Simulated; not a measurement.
Task: Each is relaxed and computed with r²SCAN in a plane-wave PAW code. No dispersion correction is used, so layered crystals can relax with their layers too far apart. Which is the only one that comes out as a metal in these runs?
A) SiC, zinc blende
B) PtSe2, CdI2 type
C) Cu2SiTe3, Cc (Pearson symbol mS24)
D) YSiPt, Pnma (Y on 4c, Si on 4c, Pt on 4c)

Result: D, YSiPt, Pnma (Y on 4c, Si on 4c, Pt on 4c). YSiPt: metal; PtSe2: gap 0.55 eV (indirect); SiC: gap 1.71 eV (indirect); Cu2SiTe3: gap 0.40 eV (indirect). Standing as an ambient phase not checked: YSiPt, Pnma (Y on 4c, Si on 4c, Pt on 4c); Cu2SiTe3, Cc (Pearson symbol mS24). Weakly bound layers, chains or molecules computed without a dispersion correction, so cells and soft constants are ill determined: PtSe2, CdI2 type. Its layers relax too far apart (c = 5.83 Å), which opens the gap given here; real bulk PtSe2 is a semimetal. Perhaps ordered models of mixed-site phases: YSiPt, Pnma (Y on 4c, Si on 4c, Pt on 4c); Cu2SiTe3, Cc (Pearson symbol mS24). All cells were relaxed under the symmetry of their starts (and spin orders); stability against distortions was not tested throughout. Rows with no word on spin ran without spin polarisation. Spin–orbit coupling is left out wherever it is not named.

Potentials: the earlier of the program's two PAW sets. The files were generated under PBE; for other functionals the program regenerates the frozen cores, and for LDA and PBEsol the local potential too.
